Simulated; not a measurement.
Input file for the program:

Input:
```yaml
crystal:
  lattice:
    - [-2.0827193149, 2.0827193149, 4.7686716269]
    - [2.0827193149, -2.0827193149, 4.7686716269]
    - [2.0827193149, 2.0827193149, -4.7686716269]
  atoms:
    - { symbol: Y, position: [0.0, 0.0, 0.0] }
    - { symbol: Si, position: [0.3669136637, 0.3669136637, 0.0] }
    - { symbol: Si, position: [0.6330863363, 0.6330863363, 0.0] }
    - { symbol: Ru, position: [0.25, 0.75, 0.5] }
    - { symbol: Ru, position: [0.75, 0.25, 0.5] }
kpoints:
  mp_grid: { grid: [14, 14, 14] }
  band_path:
    path:
      - [[0.0, 0.0, 0.0], [0.0, 0.0, 0.5], [0.25, 0.25, 0.25], [0.0, 0.5, 0.0], [0.0, 0.0, 0.0], [0.5, 0.5, -0.5], [0.2976877314, 0.7023122686, -0.2976877314]]  # Γ-X-P-N-Γ-M-S
      - [[-0.2976877314, 0.2976877314, 0.2976877314], [0.0, 0.0, 0.0]]  # S_0-Γ
      - [[0.0, 0.0, 0.5], [-0.0953754628, 0.0953754628, 0.5]]  # X-R
      - [[0.5, 0.5, -0.0953754628], [0.5, 0.5, -0.5]]  # G-M
    npoints: 12
hamiltonian:
  xc: r2scan
  pseudopotentials: { kind: paw }
scf:
  n_extra_bands: 10
  convergence: { dr2_threshold: 0.0000000001 }
  occupations: { method: gaussian, width: 0.05 }
checkpoint: { write: metal.run }
output:
  forces: true
  stress: true
  eigenvalues: true
  cutoff_correction: 700 eV
  dos:
    e_range: [-15.0, 12.0]
    de: 0.05
    nscf_kmesh: { grid: [21, 21, 21] }
    projected: { site_lists: { cell: [Ru, Si, Y] } }
```

Output (shortened):

```
Pseudopotential: Y, paw, valence charge 11
Pseudopotential: Si, paw, valence charge 4
Pseudopotential: Ru, paw, valence charge 16
Functional definition: r2SCAN
Crystal: 5 atoms, lattice volume = 82.741 Å³
Basis set: ecut = 500 eV, 2105 PW (Γ), exchange–correlation on 180×180×180 points (64 copies of the dense FFT grid, shifted against one another)
Bands: 36, of which v1, the nominal top of the filled ones, is band 26 counted from 1 (25 counted from 0)
Symmetry: 16 space group operations
Space group: I4/mmm (ITA 139), of the structure as read, at distance tolerance 4.4e-5 Å
k-points: 244 of 2744
SCF iter   1: F=—  HF=-16924.102664 eV  |F-HF|=—  |Δ(HF+E_count)|=         —  Δρ=8.57e-3  dr2=1.26e-1  dr2_τ=5.49e-2  ethr=1.77e-3  ⟨swp⟩=5.7  Hψ=35959  notcnv=0  defer=48
preconditioner: auto → Kerker (q_TF=auto, 2.517 Å⁻¹)
SCF iter   2: F=—  HF=-16924.146882 eV  |F-HF|=—  |Δ(HF+E_count)|=   4.42e-2  Δρ=5.32e-3  dr2=3.58e-2  dr2_τ=1.80e-3  ethr=2.47e-4  ⟨swp⟩=2.0  Hψ=12349  notcnv=0  defer=928
SCF iter   3: F=—  HF=-16924.142732 eV  |F-HF|=—  |Δ(HF+E_count)|=   4.15e-3  Δρ=1.76e-3  dr2=8.09e-3  dr2_τ=5.99e-4  ethr=7.02e-5  ⟨swp⟩=2.9  Hψ=14283  notcnv=0  defer=928
SCF iter   4: F=—  HF=-16924.142033 eV  |F-HF|=—  |Δ(HF+E_count)|=   6.99e-4  Δρ=6.58e-4  dr2=2.74e-4  dr2_τ=2.42e-5  ethr=1.59e-5  ⟨swp⟩=2.2  Hψ=10630  notcnv=0  defer=928
SCF iter   5: F=—  HF=-16924.142112 eV  |F-HF|=—  |Δ(HF+E_count)|=   7.90e-5  Δρ=2.21e-4  dr2=1.16e-4  dr2_τ=4.38e-6  ethr=5.37e-7  ⟨swp⟩=2.0  Hψ=11514  notcnv=0  defer=928
SCF iter   6: F=—  HF=-16924.142124 eV  |F-HF|=—  |Δ(HF+E_count)|=   1.24e-5  Δρ=5.77e-5  dr2=4.28e-6  dr2_τ=2.02e-7  ethr=2.27e-7  ⟨swp⟩=2.0  Hψ=10929  notcnv=0  defer=928
SCF iter   7: F=—  HF=-16924.142224 eV  |F-HF|=—  |Δ(HF+E_count)|=   9.96e-5  Δρ=1.70e-5  dr2=3.95e-7  dr2_τ=1.01e-8  ethr=8.39e-9  ⟨swp⟩=2.0  Hψ=12844  notcnv=0  defer=928
SCF iter   8: F=—  HF=-16924.142224 eV  |F-HF|=—  |Δ(HF+E_count)|=   1.51e-7  Δρ=7.00e-6  dr2=9.00e-8  dr2_τ=2.95e-9  ethr=7.75e-10  ⟨swp⟩=2.0  Hψ=12686  notcnv=0  defer=928
SCF iter  10: F=-16924.142224 eV  HF=-16924.142224 eV  |F-HF|=3.64e-12  |Δ(HF+E_count)|=  1.49e-10  Δρ=1.72e-7  dr2=2.17e-11  dr2_τ=2.03e-12  ethr=1.00e-12  ⟨swp⟩=8.3  Hψ=43503  notcnv=0
SCF 1 converged in 10 iterations: F = -16924.142224 eV  dr2 = 2.17e-11
NSCF: frozen V_eff on 112 k-points
NSCF: frozen V_eff on 726 k-points
SCF converged after 10 iterations
Free energy (F): -16924.142224 eV
Harris-Foulkes:  -16924.142224 eV  (|F-HF|=3.64e-12)
Internal energy: -16924.139578 eV  (E = F + TS)
E sigma→0 (E₀):  -16924.140901 eV
Entropy (-TS):   -0.002646 eV (-0.529 meV/atom)
Estimated correction to a cutoff of 700 eV: -0.006275 eV
Fermi energy:    14.691041 eV
--- Per-component energies (eV) ---
  E_band       = -393.633016
  E_kinetic    = 1426.364105
  E_local      = -4608.566090  (includes V_loc(G=0)·N_el)
  E_nonlocal   = 785.873347
  E_hartree    = 1662.817252
  E_xc         = -644.987436
  E_vxc        = -864.086978  (∫ρ·V_xc dr)
  E_paw        = -10839.797372  (= ΣΔE_a)
  E_vpaw       = -513.465656  (= ΣTr[D̂ρ^β])
  E_aug_tail   = 0.000236  (compensation charges beyond the density's cutoff)
  E_vtau       = 54.613288  (kinetic-family band-sum trace: ∫τ·v_τ [+ j·A + Jᵃ·Aᵃ] dr)
  E_ewald      = -4704.914889
  E_core_change = -0.928731  (= ΣΔE_core)
  E_smearing   = -0.002646  (= −TS)
  E_closure    = 0.000000  (closes the sum)
  Σ components = -16924.142224   (vs F -16924.142224, Δ=0.00e0)
  [band-id]    e_kinetic+e_local+e_nonlocal+2·e_hartree+e_vxc+e_vpaw+e_augmentation_tail+e_vtau = -393.633244   (vs E_band -393.633016, Δ=-2.28e-4)
--- Forces (eV/Å), atoms counted from 1 ---
  atom   1  Y      0.00000000     0.00000000     0.00000000
  atom   2  Si     0.00000000     0.00000000     0.00081386
  atom   3  Si     0.00000000     0.00000000    -0.00081386
  atom   4  Ru     0.00000000     0.00000000     0.00000000
  atom   5  Ru     0.00000000     0.00000000     0.00000000
  max |Σ_I F_I| component: 5.03e-17 eV/Å
--- Stress (GPa, compression-positive) ---
        0.005404       0.000000       0.000000
        0.000000       0.005404       0.000000
        0.000000       0.000000       0.002348
  P = ⅓ Tr σ = 0.0044 GPa (0.044 kbar)
--- Band table (eV; the first three rows and the last of 244) ---
  k-point 0: bands = ["-59.5061", "-59.4631", "-29.3119", "-28.9408", "-28.9408", "-28.7061", "-28.7061", "-28.7047", "-28.6462", "-8.6670", "-8.6670", "-8.5790", "3.8165", "6.9557", "8.8144", "10.4844", "10.4844", "10.7661", "12.5890", "12.8606", "12.8606", …
  k-point 1: bands = ["-59.5051", "-59.4641", "-29.3119", "-28.9426", "-28.9281", "-28.7194", "-28.7049", "-28.7031", "-28.6476", "-8.6715", "-8.6701", "-8.5785", "3.9081", "6.9982", "8.9005", "10.3102", "10.5426", "10.8962", "12.2151", "12.6786", "13.2636", …
  k-point 2: bands = ["-59.5020", "-59.4671", "-29.3122", "-28.9477", "-28.8925", "-28.7562", "-28.7015", "-28.6988", "-28.6515", "-8.6836", "-8.6786", "-8.5773", "4.1666", "7.1165", "9.1044", "10.0367", "10.7082", "11.1236", "11.8215", "12.0890", "13.5481", …
  k-point 243: bands = ["-59.5061", "-59.4631", "-29.3310", "-28.9410", "-28.9410", "-28.7061", "-28.7061", "-28.6841", "-28.6457", "-8.6637", "-8.6637", "-8.6015", "5.0607", "5.3750", "8.9336", "10.5146", "10.5146", "10.8519", "11.8849", "12.2361", …
```

Cost: roughly 4 core-minutes on shared cores.

The first step of the workflow began from a Materials Project structure, measured or hypothetical; the Crystallography Open Database files this formula in space group No. 139, but the cells were not matched. Whether it is the stable phase at ambient conditions was not checked. The r²SCAN relaxation kept the symmetry of its start; whether a distortion lowers the energy is not shown. No spin polarisation was allowed. Spin–orbit coupling is left out wherever it is not named.

Potentials: the later of the program's two PAW sets.

The program is a plane-wave DFT code.
